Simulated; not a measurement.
## Relaxation of CdI2-type ThN2, step by step

Method: PBEsol, scalar-relativistic; no spin polarisation; PAW, 420 eV, 10×10×6 k-mesh, Gaussian smearing of 0.05 eV; PAW files: the program's generated set soft_2.

This is a trial structure made by placing the elements on a prototype's sites, so it needn't be the stable form.

```yaml
crystal:
  lattice:
    - [3.8369539272, 0.0, 0.0]
    - [-1.9184769636, 3.3228995741, 0.0]
    - [0.0, 0.0, 4.7936377025]
  atoms:
    - { symbol: Th, position: [0.0, 0.0, 0.0] }
    - { symbol: "N", position: [0.3333333333, 0.6666666667, 0.1424381325] }
    - { symbol: "N", position: [0.6666666667, 0.3333333333, 0.8575618675] }
basis:
  ecutwfc: 420
  ecutrho_ratio: 4
kpoints:
  mp_grid: { grid: [10, 10, 6] }
hamiltonian:
  xc: pbesol
scf:
  occupations: { method: gaussian, width: 0.05 }
output:
  forces: true
  stress: true
  eigenvalues: true
relax:
  f_tol: 0.01
  max_steps: 40
  cell: { stress_tol: 0.1, fix: [volume] }
```

Launched as:
```sh
dft run input.yaml --threads 4 --pin off --max-ram 4096MiB --backend cpu --events-out ev --progress --plain --runs-dir out
```

Positions (Å) and forces (eV/Å) at the first step:

```xyz
3
Lattice="3.837 0.000 0.000 -1.918 3.323 0.000 0.000 0.000 4.794" Properties=species:S:1:pos:R:3:forces:R:3 pbc="T T T"
Th    0.000    0.000    0.000    0.000    0.000    0.000
N     0.000    2.215    0.683    0.000    0.000    0.099
N     1.918    1.108    4.111    0.000    0.000   -0.099
```

Question: Where does the relaxation end?

Answer: After 4 further evaluations the energy is 2.8 meV/atom lower and the largest force component 0.001 eV/Å; space group P-3m1. The volume was held, and the pressure there is -0.6 GPa, so this isn't the equilibrium cell.
```xyz
3
Lattice="3.862 0.000 0.000 -1.931 3.345 0.000 0.000 0.000 4.731" Properties=species:S:1:pos:R:3 pbc="T T T"
Th    0.000    0.000    0.000
N     0.000    2.230    0.690
N     1.931    1.115    4.041
```

The course:

| step | E − E(end) (meV/atom) | largest force component (eV/Å) | P (GPa) | a (Å) | b (Å) | c (Å) | accepted |
| --- | --- | --- | --- | --- | --- | --- | --- |
| 1 | 2.76 | 0.099 | 1.51 | 3.837 | 3.837 | 4.794 | yes |
| 2 | 0.46 | 0.004 | -1.25 | 3.873 | 3.873 | 4.704 | yes |
| 3 | 0.08 | 0.012 | -0.61 | 3.862 | 3.862 | 4.732 | yes |
| 4 | 0.07 | 0.001 | -0.59 | 3.862 | 3.862 | 4.731 | yes |
| 5 | 0.00 | 0.001 | -0.60 | 3.862 | 3.862 | 4.731 | yes |

Late in the path the plane-wave basis is renewed for the changed cell, which shifts energy and pressure at the same geometry (Pulay error), so rows before the renewal hold an offset.

Step 3 in full:

```xyz
3
Lattice="3.862 0.000 0.000 -1.931 3.344 0.000 0.000 0.000 4.732" Properties=species:S:1:pos:R:3:forces:R:3 pbc="T T T"
Th    0.000    0.000    0.000    0.000    0.000    0.000
N     0.000    2.230    0.692    0.000    0.000   -0.012
N     1.931    1.115    4.040    0.000    0.000    0.012
```

For elements this heavy, spin–orbit coupling would shift levels and gaps; it isn't included here.

Timing: the PBEsol fixed-volume relaxation behind this (3 atoms in its input) needed 7.2 s of wall time on 4 threads (processor not recorded). The program was a development build.
